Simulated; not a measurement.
## AcSb (zincblende structure)

Computed with an electronic-structure code (plane waves, PAW, 600 eV cutoff): PBE, scalar-relativistic, no spin polarisation, Γ-centred 8×8×8 mesh, 0.05 eV Gaussian smearing. The datasets are the program's generated set soft_2.

```xyz
2
Lattice="0.0000 3.7637 3.7637 3.7637 0.0000 3.7637 3.7637 3.7637 0.0000" Properties=species:S:1:pos:R:3 pbc="T T T"
Ac    0.0000    0.0000    0.0000
Sb    1.8818    1.8818    1.8818
```

The structure was built from a prototype; whether the compound forms in it isn't claimed.

Cell and atoms are those of this level's equilibrium.

Elastic constants come from the stress of slightly strained cells with relaxed atoms, in GPa, Voigt order xx, yy, zz, yz, xz, xy in the Cartesian frame of the vectors above.

```
31.54 29.24 29.24  0.00  0.00  0.00
29.24 31.54 29.24  0.00  0.00  0.00
29.24 29.24 31.54  0.00  0.00  0.00
 0.00  0.00  0.00  4.09  0.00  0.00
 0.00  0.00  0.00  0.00  4.09  0.00
 0.00  0.00  0.00  0.00  0.00  4.09
```

**Question.** Work out the Voigt, Reuss and Hill moduli.

**Answer.** Voigt: K = (C11 + C22 + C33 + 2(C12 + C13 + C23))/9 = 30 GPa, G = (C11 + C22 + C33 − C12 − C13 − C23 + 3(C44 + C55 + C66))/15 = 2.9 GPa. Reuss, from the compliances S = C⁻¹: K = 30 GPa, G = 2.0 GPa. Hill means: K = 30 GPa, G = 2.5 GPa.

**Question.** And Young's modulus, Poisson's ratio, Pugh's ratio and the anisotropy?

**Answer.** E = 9KG/(3K + G) = 7.2 GPa, ν = (3K − 2G)/(6K + 2G) = 0.46, K/G = 12.16 (over the 1.75 that Pugh's rule, made for metals, takes as the line between brittle and ductile), universal anisotropy index 5G_V/G_R + K_V/K_R − 6 = 2.2. The eigenvalues of C are 2.3, 2.3, 4.1, 4.1, 4.1, 90 GPa, all positive.

**Question.** What sound velocities and Debye temperature follow for a polycrystal?

**Answer.** With a density of 5.431 g/cm³ (mean mass 174.4 u, 53.31 Å³/atom), K = 30.0 and G = 2.47 GPa from the unrounded constants, v_l = √((K + 4G/3)/ρ) = 2480 m/s and v_t = √(G/ρ) = 670 m/s. The mean [(1/v_l³ + 2/v_t³)/3]^(−1/3) is 770 m/s, and θ_D = (ħ/k_B)(6π²/V)^(1/3) v_m ≈ 61 K, with V the volume an atom. This is the low-temperature, elastic estimate.

For a cubic crystal three numbers say it all: C11 = 31.5, C12 = 29.2, C44 = 4.1 GPa. K = (C11 + 2C12)/3 = 30.0 GPa. The two shear moduli are C44 and C′ = (C11 − C12)/2 = 1.2 GPa, so Zener's ratio C44/C′ is 3.55: the crystal is stiffest along ⟨111⟩ and softest along ⟨100⟩. The Cauchy pressure C12 − C44 is 25 GPa; pair forces would make it zero if every atom sat on a centre of inversion, which isn't so here, so internal relaxation also enters.

The equation of state, an independent route, gives B0 = 30 GPa, against 30 GPa here.

 Spin–orbit coupling, which matters for such heavy elements, is left out.

Wall-clock times with 2 atoms in the input, where recorded: PBE single point (8 runs), 6.9 to 49 s each; PBE elastic-constant run, 3.1 min. They ran on 2 threads (processor not recorded). This isn't a like-for-like benchmark. The program was a development build.
